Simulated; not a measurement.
hypothetical MoS₂ (fluorite)

```xyz
6
Lattice="0.0000 5.9480 5.9480 2.9740 2.9740 5.9480 2.9740 2.9740 0.0000" Properties=species:S:1:pos:R:3 pbc="T T T"
Mo     0.0000     0.0000     0.0000
Mo     2.9740     5.9480     2.9740
S      1.4870     1.4870     1.4870
S      1.4870     4.4610     4.4610
S      4.4610     4.4610     4.4610
S      4.4610     7.4350     7.4350
```

The atoms are displaced by Q × the pattern below (from a DFPT mode at X = (0.5, 0.5, 0.0), largest move 1; Q in Å), at fixed cell. It is one choice among 2 degenerate patterns. (q is in reciprocal vectors of the primitive cell; the cell shown is doubled to hold the pattern.)

| atom | x | y | z |
|---|---|---|---|
| S3 | 0.000 | -1.000 | 0.000 |
| S4 | 0.000 | 1.000 | 0.000 |
| S5 | 0.000 | 1.000 | 0.000 |
| S6 | 0.000 | -1.000 | 0.000 |

Atoms not listed stay in place.

These are PBE (plane waves to 420 eV, PAW, scalar-relativistic) values and carry that method's errors. k mesh 14×14×14 (Γ-centred), Fermi-Dirac smearing 0.05 eV. The energy includes the smearing's −TS. With partly filled bands, energies and forces of such displacements shift with the k mesh and the smearing. MoS2 was placed on the fluorite prototype; in this space group it isn't among the measured cells at hand, so it is a hypothetical phase, unless it forms under other conditions; the measured ambient cells at hand have space group No. 194. MoS2 was relaxed with its symmetry unable to fall, and the result is a saddle, not a minimum: another mode at X is imaginary (157i cm⁻¹ by DFPT). Relaxed MoS2 ends ferromagnetic. The magnetic order is the one the run started from; other orders were not tried. The zero of ΔE is the undisplaced structure. The last digit holds for this mesh only.

| Q (Å) | ΔE (meV/cell) |
|---|---|
| -0.2800 | 758.3 |
| -0.2333 | 530.3 |
| -0.1867 | withheld |
| -0.1400 | 191.5 |
| -0.0933 | 85.1 |
| -0.0467 | 21.3 |
| 0.0000 | 0.0 |
| 0.0467 | 21.3 |
| 0.0933 | 85.1 |
| 0.1400 | 191.5 |
| 0.1867 | withheld |
| 0.2333 | 530.3 |
| 0.2800 | 758.3 |

Question: Fit an even polynomial form (powers 2, 4, 6) to the given rows and predict ΔE at Q = 0.1867.

Answer: Least squares on the 11 given rows: ΔE = (9754)·Q² + (1692)·Q⁴ + (-34880)·Q⁶, in meV/cell with Q in Å; root-mean-square residual 0.05 meV/cell. At 0.1867 the fit gives 340.6 meV/cell; the calculation gives 340.4 meV/cell, so the interpolation is off by 0.2 (+0.1 %). The quadratic term alone would give 340.0 meV/cell.

(For displaced atoms, the force is minus the slope of the energy, and its curvature is a force constant, which sets phonon frequencies.)
